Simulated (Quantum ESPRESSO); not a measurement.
# K₂LiAlF₆ (changed cell): field gradients at the nuclei

```
CELL_PARAMETERS angstrom
      0.00000     4.00928     3.94944
      4.00928     0.00000     3.94944
      4.00928     4.00928     0.00000
ATOMIC_POSITIONS crystal
  K  0.75000 0.75000 0.75000
  K  0.25000 0.25000 0.25000
  Li 0.50000 0.50000 0.50000
  Al 0.00000 0.00000 0.00000
  F  0.76977 0.23023 0.23023
  F  0.23023 0.76977 0.76977
  F  0.23023 0.76977 0.23023
  F  0.76977 0.23023 0.76977
  F  0.23362 0.23362 0.76638
  F  0.76638 0.76638 0.23362
```
The cell was made here from a computed Materials Project entry: strained by -1 % along the cube axis and by +0.5 % across it, atoms relaxed (PBE without dispersion, pw.x of a modified build of Quantum ESPRESSO, symmetry kept). The parent is K2LiAlF6 in Fm-3m; whether this form has been observed was not checked. Stability against distortions was not tested.

Computed: field gradients by PBE PAW (JTH datasets; density from pw.x of Quantum ESPRESSO, gradients reconstructed from it by a script), 22.5 Ha, k-mesh 5×5×5 through Γ.

```csv
site,site symmetry,Vzz (a.u.),η_Q,∣C_Q∣ (MHz)
"K (atoms 1, 2)",-4m2,under 0.02,–,under 0.27 (³⁹K)
Li (atom 3),4/mmm,under 0.02,–,under 0.19 (⁷Li)
Al (atom 4),4/mmm,under 0.02,–,under 0.69 (²⁷Al)
"F1 (atoms 5, 6, 7, 8)",m2m,0.761,0.02,–
"F2 (atoms 9, 10)",4mm,0.768,0.00,–
```

Quadrupole moments taken as inputs (sizes, barn, from the tables of PySCF and pymatgen): ³⁹K 0.0585, ⁷Li 0.0401, ²⁷Al 0.1466.

Principal values are ordered |Vxx| ≤ |Vyy| ≤ |Vzz|, η = (Vxx − Vyy)/Vzz, and C_Q = eQVzz/h is given by its size. Cores are frozen. Against all-electron runs on small test molecules, this scheme's |Vzz| missed by −6 to +4 % (−29 % in KF) on F. Static lattice: thermal averaging is not included.
